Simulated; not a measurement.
TaTe (Cmcm), relaxed and computed with several functionals (plane waves, PAW).

```
functional  a (Å)  c (Å)  V (Å³/atom)  ΔH_f (eV/atom)
----------  -----  -----  -----------  --------------
PBE             ?      ?            ?               ?
PBEsol      3.559  4.690        21.00            0.04
r²SCAN      3.630  4.734        21.74            0.08
```

Task: Some entries are withheld; supply them.

Result: 
- PBE, a (Å): 3.625
- PBE, c (Å): 4.749
- PBE, V (Å³/atom): 21.89
- PBE, ΔH_f (eV/atom): 0.11

Typed or built starts, not in the databases checked: TaTe, Cmcm (Te on 4c, Ta on 4c). All cells were relaxed under the symmetry of their starts (and spin orders); stability against distortions was not tested throughout. Rows with no word on spin ran without spin polarisation. Spin–orbit coupling is left out wherever it is not named.

Potentials: the later of the program's two PAW sets.

The program is a plane-wave DFT code.

Formation energies count from the lowest solids of the elements computed at the same level, not from gases.
